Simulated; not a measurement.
WP4Si2:
```
CELL_PARAMETERS angstrom
      3.47769     0.00000     0.00000
     -1.73885     3.01177     0.00000
      0.00000     0.00000    45.00000
ATOMIC_POSITIONS crystal
  P  0.33333 0.66667 0.39590
  Si 0.66667 0.33333 0.41858
  P  0.66667 0.33333 0.46841
  W  0.00000 0.00000 0.50000
  P  0.66667 0.33333 0.53159
  Si 0.66667 0.33333 0.58142
  P  0.33333 0.66667 0.60410
```
Free-standing layer in the xy plane with vacuum along z and no interaction between images.

In-plane strain on the PBE-relaxed layer, atoms relaxed; the unnamed program at the PBE level (PAW). Band edges on the k-mesh, from the upper vacuum level. Strained cells keep their symmetry and size, so buckling under compression is not allowed; words on stability below refer to the unstrained layer.

```json
[
 {"strain x / y (%)": "-4 / -4", "ΔE (meV/atom)": "43.0", "tension xx (N/m)": "-12.33", "tension yy (N/m)": "-12.33", "thickness (Å)": "9.60", "VBM (eV)": "-4.71", "CBM (eV)": "-3.90"},
 {"strain x / y (%)": "-2 / -2", "ΔE (meV/atom)": "…", "tension xx (N/m)": "…", "tension yy (N/m)": "…", "thickness (Å)": "…", "VBM (eV)": "…", "CBM (eV)": "…"},
 {"strain x / y (%)": "-1 / 0", "ΔE (meV/atom)": "1.0", "tension xx (N/m)": "-2.25", "tension yy (N/m)": "-0.54", "thickness (Å)": "9.40", "VBM (eV)": "-5.01", "CBM (eV)": "-4.46"},
 {"strain x / y (%)": "0 / 0", "ΔE (meV/atom)": "0.0", "tension xx (N/m)": "0.00", "tension yy (N/m)": "0.00", "thickness (Å)": "9.37", "VBM (eV)": "-5.06", "CBM (eV)": "-4.54"},
 {"strain x / y (%)": "1 / 0", "ΔE (meV/atom)": "1.0", "tension xx (N/m)": "2.12", "tension yy (N/m)": "0.54", "thickness (Å)": "9.34", "VBM (eV)": "-5.11", "CBM (eV)": "-4.61"},
 {"strain x / y (%)": "2 / 2", "ΔE (meV/atom)": "9.9", "tension xx (N/m)": "5.14", "tension yy (N/m)": "5.14", "thickness (Å)": "9.26", "VBM (eV)": "-5.26", "CBM (eV)": "-4.81"},
 {"strain x / y (%)": "4 / 4", "ΔE (meV/atom)": "…", "tension xx (N/m)": "…", "tension yy (N/m)": "…", "thickness (Å)": "…", "VBM (eV)": "…", "CBM (eV)": "…"}
]
```

Complete the blanks.


- 4 / 4, ΔE (meV/atom): 38.6
- 4 / 4, tension xx (N/m): 9.65
- 4 / 4, tension yy (N/m): 9.65
- 4 / 4, thickness (Å): 9.16
- 4 / 4, VBM (eV): -5.32
- 4 / 4, CBM (eV): -5.04
- -2 / -2, ΔE (meV/atom): 10.5
- -2 / -2, tension xx (N/m): -5.79
- -2 / -2, tension yy (N/m): -5.79
- -2 / -2, thickness (Å): 9.48
- -2 / -2, VBM (eV): -4.87
- -2 / -2, CBM (eV): -4.22

Space group P-6m2 (MA2Z4 (prismatic core, outer Z over the empty site)-type). The layer was typed in or built on a layer type; whether it exists free-standing was not checked. The PBE relaxation kept the symmetry of its start; whether a distortion lowers the energy is not shown. No spin polarisation was allowed. Spin–orbit coupling is left out wherever it is not named.

Potentials: the later of the program's two PAW sets.

Edges and masses are those of Kohn–Sham bands, whose gap is no quasiparticle gap.
